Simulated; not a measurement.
Input file for the program:

Input:
```yaml
crystal:
  lattice:
    - [3.1889970737, 0.0, 0.0]
    - [-1.5944985369, 2.7617524784, 0.0]
    - [0.0, 0.0, 38.0]
  periodic: [true, true, false]
  atoms:
    - { symbol: S, position: [0.0, 0.0, 0.4220283579] }
    - { symbol: W, position: [0.6666666667, 0.3333333333, 0.4648277696] }
    - { symbol: C, position: [0.0, 0.0, 0.5] }
    - { symbol: W, position: [0.3333333333, 0.6666666667, 0.5351722304] }
    - { symbol: S, position: [0.0, 0.0, 0.5779716421] }
kpoints:
  mp_grid: { grid: [24, 24, 1] }
basis: { xc_grid: 2 }
hamiltonian:
  xc: pbe
  pseudopotentials: { kind: paw }
scf:
  occupations: { method: gaussian, width: 0.05 }
relax:
  f_tol: 0.005
  max_steps: 150
output:
  eigenvalues: true
  stress: true
  write_potential: true
  volumetric_format: []
```

Output (shortened):

```
WARN output.stress: scf.convergence.dr2_threshold = 2.5e-8 eV (the default of a walk held to its f_tol) is looser than the 5e-10 eV advised for a printed …
Pseudopotential: S, paw, valence charge 6
Pseudopotential: W, paw, valence charge 14
Pseudopotential: C, paw, valence charge 4
Functional definition: PBE
Crystal: 5 atoms, lattice volume = 334.674 Å³
Basis set: ecut = 420 eV, 6595 PW (Γ), exchange–correlation on 48×48×512 points (8 copies of the dense FFT grid, shifted against one another)
Bands: 27, of which v1, the nominal top of the filled ones, is band 22 counted from 1 (21 counted from 0)
Symmetry: 12 space group operations
Space group: P-3m1 (ITA 164), of the structure as read, at distance tolerance 6.9e-5 Å
k-points: 61 of 576
SCF iter   1: F=—  HF=-22826.487867 eV  |F-HF|=—  |Δ(HF+E_count)|=         —  Δρ=3.60e-3  dr2=4.35e-2  ethr=1.77e-3  ⟨swp⟩=12.7  Hψ=12319  notcnv=0
preconditioner: auto → LDOS
SCF iter   2: F=—  HF=-22826.507695 eV  |F-HF|=—  |Δ(HF+E_count)|=   1.98e-2  Δρ=2.55e-3  dr2=1.10e-1  ethr=9.88e-5  ⟨swp⟩=4.4  Hψ=5353  notcnv=0  defer=50
SCF iter   3: F=—  HF=-22826.493572 eV  |F-HF|=—  |Δ(HF+E_count)|=   1.41e-2  Δρ=1.23e-3  dr2=3.30e-2  ethr=9.88e-5  ⟨swp⟩=4.4  Hψ=3704  notcnv=0  defer=50
SCF iter   4: F=—  HF=-22826.490160 eV  |F-HF|=—  |Δ(HF+E_count)|=   3.41e-3  Δρ=3.32e-4  dr2=1.35e-3  ethr=7.49e-5  ⟨swp⟩=2.9  Hψ=2757  notcnv=0  defer=50
SCF iter   5: F=—  HF=-22826.489941 eV  |F-HF|=—  |Δ(HF+E_count)|=   2.19e-4  Δρ=1.01e-4  dr2=4.06e-5  ethr=3.07e-6  ⟨swp⟩=3.4  Hψ=3427  notcnv=0  defer=50
SCF iter   6: F=—  HF=-22826.489986 eV  |F-HF|=—  |Δ(HF+E_count)|=   4.54e-5  Δρ=2.20e-5  dr2=1.90e-6  ethr=9.23e-8  ⟨swp⟩=3.3  Hψ=3828  notcnv=0  defer=50
iter 7 did not close the SCF: its close was put off until two iterations running show no level that it waits for move by more than its bar …
SCF iter   7: F=-22826.489989 eV  HF=-22826.489988 eV  |F-HF|=6.07e-7  |Δ(HF+E_count)|=   2.07e-6  Δρ=9.44e-6  dr2=2.21e-7  ethr=1.42e-9  ⟨swp⟩=28.7  Hψ=23859  notcnv=0
iter 8 did not close the SCF: its close was put off until two iterations running show no level that it waits for move by more than its bar …
SCF iter   8: F=-22826.489989 eV  HF=-22826.489989 eV  |F-HF|=1.08e-7  |Δ(HF+E_count)|=   5.57e-7  Δρ=2.25e-6  dr2=1.91e-8  ethr=5.02e-10  ⟨swp⟩=14.2  Hψ=18364  notcnv=0
SCF iter   9: F=-22826.489989 eV  HF=-22826.489989 eV  |F-HF|=1.18e-8  |Δ(HF+E_count)|=   1.06e-7  Δρ=6.12e-7  dr2=1.16e-9  ethr=4.34e-11  ⟨swp⟩=13.0  Hψ=16452  notcnv=0
SCF 1 converged in 9 iterations: F = -22826.489989 eV  dr2 = 1.16e-9
relax step   1: F+E_penalty+E_count = -22826.48998892 eV  Δ(F+E_penalty+E_count) = +0.000e0 eV  max|allowed force component| = 7.416e-1 eV/Å  Δτ_max = 0.0000 Å  (9 SCF iters, dr2 threshold 6.25e-7 eV, accepted)
Crystal: 5 atoms, lattice volume = 334.674 Å³
iter 1 solved again at ethr=4.55e-4 eV; its pass at ethr=3.10e-3 eV (dr2=2.00e-1 eV) is discarded
SCF iter   1: F=—  HF=-22826.494757 eV  |F-HF|=—  |Δ(HF+E_count)|=         —  Δρ=7.13e-3  dr2=2.12e-1  ethr=4.55e-4  ⟨swp⟩=2.5  Hψ=9350  notcnv=0  defer=50
preconditioner: auto → LDOS
SCF iter   2: F=—  HF=-22826.555075 eV  |F-HF|=—  |Δ(HF+E_count)|=   6.03e-2  Δρ=6.17e-3  dr2=7.19e-1  ethr=4.55e-4  ⟨swp⟩=5.9  Hψ=4405  notcnv=0  defer=53  recentre
SCF iter   3: F=—  HF=-22826.475150 eV  |F-HF|=—  |Δ(HF+E_count)|=   7.99e-2  Δρ=3.31e-3  dr2=8.88e-2  ethr=4.55e-4  ⟨swp⟩=5.0  Hψ=3877  notcnv=0  defer=49
SCF iter   4: F=—  HF=-22826.465293 eV  |F-HF|=—  |Δ(HF+E_count)|=   9.86e-3  Δρ=3.89e-4  dr2=3.26e-4  ethr=2.02e-4  ⟨swp⟩=3.1  Hψ=2796  notcnv=0  defer=49
SCF iter   5: F=—  HF=-22826.465718 eV  |F-HF|=—  |Δ(HF+E_count)|=   4.25e-4  Δρ=1.44e-4  dr2=8.59e-5  ethr=7.41e-7  ⟨swp⟩=4.5  Hψ=4709  notcnv=0  defer=49
SCF iter   6: F=-22826.465718 eV  HF=-22826.465737 eV  |F-HF|=1.87e-5  |Δ(HF+E_count)|=   1.82e-5  Δρ=7.18e-5  dr2=2.57e-5  ethr=7.81e-8  ⟨swp⟩=32.9  Hψ=28530  notcnv=0
SCF 2 converged in 6 iterations: F = -22826.465718 eV  dr2 = 2.57e-5
relax step   2: F+E_penalty+E_count = -22826.46571792 eV  Δ(F+E_penalty+E_count) = +2.427e-2 eV  max|allowed force component| = 6.680e-1 eV/Å  Δτ_max = 0.1573 Å  (6 SCF iters, dr2 threshold 3.44e-5 eV, rejected (line search))
Crystal: 5 atoms, lattice volume = 334.674 Å³
SCF iter   1: F=—  HF=-22826.557945 eV  |F-HF|=—  |Δ(HF+E_count)|=         —  Δρ=3.92e-3  dr2=7.05e-2  ethr=1.35e-3  ⟨swp⟩=5.5  Hψ=5262  notcnv=0  defer=49
preconditioner: auto → LDOS
SCF iter   2: F=—  HF=-22826.558336 eV  |F-HF|=—  |Δ(HF+E_count)|=   3.91e-4  Δρ=2.34e-3  dr2=8.51e-2  ethr=1.60e-4  ⟨swp⟩=4.9  Hψ=4637  notcnv=0  defer=49
SCF iter   3: F=—  HF=-22826.550423 eV  |F-HF|=—  |Δ(HF+E_count)|=   7.91e-3  Δρ=8.87e-4  dr2=1.52e-2  ethr=1.60e-4  ⟨swp⟩=3.6  Hψ=2779  notcnv=0  defer=49
SCF iter   4: F=—  HF=-22826.548740 eV  |F-HF|=—  |Δ(HF+E_count)|=   1.68e-3  Δρ=2.85e-4  dr2=9.62e-4  ethr=3.46e-5  ⟨swp⟩=3.0  Hψ=2622  notcnv=0  defer=49
SCF iter   5: F=—  HF=-22826.548726 eV  |F-HF|=—  |Δ(HF+E_count)|=   1.42e-5  Δρ=5.91e-5  dr2=1.36e-5  ethr=2.19e-6  ⟨swp⟩=3.4  Hψ=3266  notcnv=0  defer=49
SCF iter   6: F=—  HF=-22826.548710 eV  |F-HF|=—  |Δ(HF+E_count)|=   1.63e-5  Δρ=2.45e-5  dr2=1.33e-6  ethr=3.08e-8  ⟨swp⟩=3.5  Hψ=3964  notcnv=0  defer=49
SCF iter   7: F=—  HF=-22826.548713 eV  |F-HF|=—  |Δ(HF+E_count)|=   2.93e-6  Δρ=7.95e-6  dr2=2.79e-7  ethr=3.03e-9  ⟨swp⟩=3.7  Hψ=4128  notcnv=0  defer=49
SCF iter   8: F=-22826.548713 eV  HF=-22826.548713 eV  |F-HF|=4.67e-8  |Δ(HF+E_count)|=   3.17e-7  Δρ=2.42e-6  dr2=1.73e-8  ethr=2.27e-10  ⟨swp⟩=28.2  Hψ=22175  notcnv=0
SCF 3 converged in 8 iterations: F = -22826.548713 eV  dr2 = 1.73e-8
relax step   3: F+E_penalty+E_count = -22826.54871319 eV  Δ(F+E_penalty+E_count) = -5.872e-2 eV  max|allowed force component| = 3.463e-2 eV/Å  Δτ_max = 0.0768 Å  (8 SCF iters, accepted)
Crystal: 5 atoms, lattice volume = 334.674 Å³
SCF iter   1: F=—  HF=-22826.548794 eV  |F-HF|=—  |Δ(HF+E_count)|=         —  Δρ=7.84e-5  dr2=3.03e-5  ethr=5.55e-7  ⟨swp⟩=2.9  Hψ=3793  notcnv=0
preconditioner: auto → LDOS
SCF iter   2: F=—  HF=-22826.548763 eV  |F-HF|=—  |Δ(HF+E_count)|=   3.04e-5  Δρ=4.82e-5  dr2=3.61e-5  ethr=6.89e-8  ⟨swp⟩=4.0  Hψ=3951  notcnv=0
SCF iter   3: F=—  HF=-22826.548763 eV  |F-HF|=—  |Δ(HF+E_count)|=   7.21e-8  Δρ=2.20e-5  dr2=1.12e-5  ethr=6.89e-8  ⟨swp⟩=2.4  Hψ=2289  notcnv=0
SCF iter   4: F=—  HF=-22826.548762 eV  |F-HF|=—  |Δ(HF+E_count)|=   9.66e-7  Δρ=7.54e-6  dr2=9.77e-7  ethr=2.55e-8  ⟨swp⟩=2.9  Hψ=2385  notcnv=0
SCF iter   5: F=-22826.548762 eV  HF=-22826.548762 eV  |F-HF|=2.00e-8  |Δ(HF+E_count)|=   2.68e-8  Δρ=1.35e-6  dr2=9.18e-9  ethr=1.70e-10  ⟨swp⟩=20.7  Hψ=22089  notcnv=0
SCF 4 converged in 5 iterations: F = -22826.548762 eV  dr2 = 9.18e-9
relax step   4: F+E_penalty+E_count = -22826.54876228 eV  Δ(F+E_penalty+E_count) = -4.909e-5 eV  max|allowed force component| = 8.179e-3 eV/Å  Δτ_max = 0.0014 Å  (5 SCF iters, accepted)
Crystal: 5 atoms, lattice volume = 334.674 Å³
SCF iter   1: F=—  HF=-22826.548799 eV  |F-HF|=—  |Δ(HF+E_count)|=         —  Δρ=1.17e-5  dr2=7.35e-7  ethr=1.30e-8  ⟨swp⟩=3.0  Hψ=3877  notcnv=0
preconditioner: auto → LDOS
SCF iter   2: F=—  HF=-22826.548764 eV  |F-HF|=—  |Δ(HF+E_count)|=   3.53e-5  Δρ=7.44e-6  dr2=7.20e-7  ethr=1.67e-9  ⟨swp⟩=3.7  Hψ=4010  notcnv=0
SCF iter   3: F=—  HF=-22826.548764 eV  |F-HF|=—  |Δ(HF+E_count)|=   2.02e-7  Δρ=2.55e-6  dr2=1.31e-7  ethr=1.64e-9  ⟨swp⟩=2.2  Hψ=2254  notcnv=0
SCF iter   4: F=-22826.548764 eV  HF=-22826.548764 eV  |F-HF|=2.25e-8  |Δ(HF+E_count)|=   3.07e-8  Δρ=8.62e-7  dr2=6.41e-9  ethr=5.68e-11  ⟨swp⟩=16.4  Hψ=19471  notcnv=0
SCF 5 converged in 4 iterations: F = -22826.548764 eV  dr2 = 6.41e-9
relax step   5: F+E_penalty+E_count = -22826.54876445 eV  Δ(F+E_penalty+E_count) = -2.170e-6 eV  max|allowed force component| = 3.756e-4 eV/Å  Δτ_max = 0.0002 Å  (4 SCF iters, accepted)
WARN: The output density's exchange-correlation potential varies sharply where the density is thin …
the relaxation is at rest under the 12 symmetry operations that the run kept from its start: a minimum is not shown …
SCF converged after 4 iterations
Stability not checked: this state was not tested for a lower state beside it, because too few of the mixer's solves of this state at the end of the SCF gave a …
Free energy (F): -22826.548764 eV
Harris-Foulkes:  -22826.548764 eV  (|F-HF|=2.25e-8)
Internal energy: -22826.545893 eV  (E = F + TS)
E sigma→0 (E₀):  -22826.547329 eV
Entropy (-TS):   -0.002871 eV (-0.574 meV/atom)
Fermi energy:    -5.225801 eV
--- Per-component energies (eV) ---
  E_band       = -1157.704228
  E_kinetic    = 1199.073705
  E_local      = -147390.536800  (includes V_loc(G=0)·N_el)
  E_nonlocal   = 83.306020
  E_hartree    = 72963.424225
  E_xc         = -774.957005
  E_vxc        = -710.527894  (∫ρ·V_xc dr)
  E_paw        = -18423.959347  (= ΣΔE_a)
  E_vpaw       = -265.882067  (= ΣTr[D̂ρ^β])
  E_aug_tail   = -0.000101  (compensation charges beyond the density's cutoff)
  E_ewald      = 69517.103410
  E_smearing   = -0.002871  (= −TS)
  E_closure    =  0.000000  (closes the sum)
  Σ components = -22826.548764   (vs F -22826.548764, Δ=0.00e0)
  [band-id]    e_kinetic+e_local+e_nonlocal+2·e_hartree+e_vxc+e_vpaw+e_augmentation_tail = -1157.718688   (vs E_band -1157.704228, Δ=-1.45e-2)
--- Forces (eV/Å), atoms counted from 1 ---
  atom   1  S      0.00000000     0.00000000     0.00037558
  atom   2  W      0.00000000     0.00000000    -0.00028910
  atom   3  C      0.00000000     0.00000000     0.00000000
  atom   4  W      0.00000000     0.00000000     0.00028910
  atom   5  S      0.00000000     0.00000000    -0.00037558
  max |Σ_I F_I| component: 6.94e-18 eV/Å
--- 2D stress c σ (N/m, compression-positive) ---
      -12.641084       0.000000       0.000000
        0.000000     -12.641084       0.000000
        0.000000       0.000000       0.000000
  P = ½ c Tr σ = -12.6411 N/m
--- Band table (eV; the first three rows and the last of 61) ---
  k-point 0: bands = ["-79.9021", "-79.8897", "-44.2796", "-44.0625", "-44.0054", "-44.0054", "-43.9806", "-43.9806", "-20.3084", "-19.7700", "-17.4007", "-12.8902", "-9.9669", "-9.5963", "-9.5963", "-8.3569", "-8.3569", "-7.3452", "-7.3367", "-7.3367", …
  k-point 1: bands = ["-79.9018", "-79.8895", "-44.2781", "-44.0636", "-44.0099", "-44.0071", "-43.9860", "-43.9816", "-20.2786", "-19.7488", "-17.3928", "-12.8528", "-9.9703", "-9.6634", "-9.5759", "-8.4411", "-8.3457", "-7.4179", "-7.4002", "-7.3232", …
  k-point 2: bands = ["-79.9008", "-79.8888", "-44.2735", "-44.0682", "-44.0217", "-44.0120", "-44.0014", "-43.9844", "-20.1906", "-19.6860", "-17.3694", "-12.7428", "-9.9805", "-9.8523", "-9.5189", "-8.6592", "-8.3171", "-7.6382", "-7.5563", "-7.2809", …
  k-point 60: bands = ["-79.8777", "-79.8777", "-44.2682", "-44.2326", "-44.2326", "-44.1971", "-44.0780", "-44.0780", "-18.0355", "-18.0225", "-16.6258", "-11.8302", "-11.8302", "-10.6993", "-10.6993", "-10.4270", "-9.4050", "-9.4050", "-9.0049", "-7.8744", …
--- Relaxed structure (5 steps of the walk, 4 accepted, 0 SCFs on fresh bases) ---
  F+E_penalty+E_count = -22826.54876445 eV   max|allowed force component| = 3.756e-4 eV/Å
  cell:  # Å, volume = 334.6744 Å³
    - [3.188997073689356, 2.8867581733460932e-11, 0.0]
    - [-1.594498536869678, 2.761752478394784, 0.0]
    - [0.0, 0.0, 38.0]
  atoms:
    - { symbol: S, position: [-1.5209950934430748e-18, 0.0, 0.42401971311034264] }
    - { symbol: W, position: [0.6666666666666667, 0.33333333333333326, 0.4658053644805964] }
    - { symbol: C, position: [0.0, 0.0, 0.4999999999999999] }
    - { symbol: W, position: [0.33333333333333326, 0.6666666666666666, 0.5341946355194034] }
    - { symbol: S, position: [1.5209950934430748e-18, 0.0, 0.5759802868896572] }
```

Cost: roughly 4 core-minutes on shared cores.

This run is a variant of the relaxed cell: strain +4 % along x, +4 % along y, atoms relaxed.

The layer was typed in or built on a layer type; whether it exists free-standing was not checked. The strained cell keeps its size and symmetry.

Potentials: the later of the program's two PAW sets.

The program is a plane-wave DFT code.
